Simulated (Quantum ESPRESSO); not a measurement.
Field gradients of CsI from PBE PAW (JTH datasets; density from pw.x of a modified build of Quantum ESPRESSO, gradients reconstructed from it by a script), 20 Ha, k-mesh 5×5×5 through Γ:

```
CELL_PARAMETERS angstrom
      0.00000     3.88555     3.94413
      3.88555     0.00000     3.94413
      3.88555     3.88555     0.00000
ATOMIC_POSITIONS crystal
  Cs 0.00000 0.00000 0.00000
  I  0.50000 0.50000 0.50000
```
The cell was made here from a computed Materials Project entry: strained by +1 % along the cube axis and by -0.5 % across it, atoms relaxed (PBE without dispersion, pw.x of Quantum ESPRESSO, symmetry kept). The parent is CsI in Fm-3m; whether this form has been observed was not checked. Stability against distortions was not tested.

Vzz is the sum of three terms, each taken along its main axis: the smooth valence density, the ions (nucleus and frozen core) with the augmentation charges of all other spheres, and the all-electron minus smooth density in the atom's own sphere. The split hangs on the datasets.  Cores are frozen. Cs, I had no test against all-electron runs. Spin–orbit coupling is left out, a limit on Cs, I.

| site | smooth valence density | ions and other spheres | own sphere | Vzz (a.u.) |
|---|---|---|---|---|
| Cs (atom 1) | 0.004 | -0.004 | [?] | [?] |
| I (atom 2) | 0.005 | -0.004 | [?] | [?] |

### Question
Complete the blanks.

### Answer

- Cs (atom 1), own sphere: 0.078
- Cs (atom 1), Vzz (a.u.): 0.078
- I (atom 2), own sphere: 0.041
- I (atom 2), Vzz (a.u.): 0.042
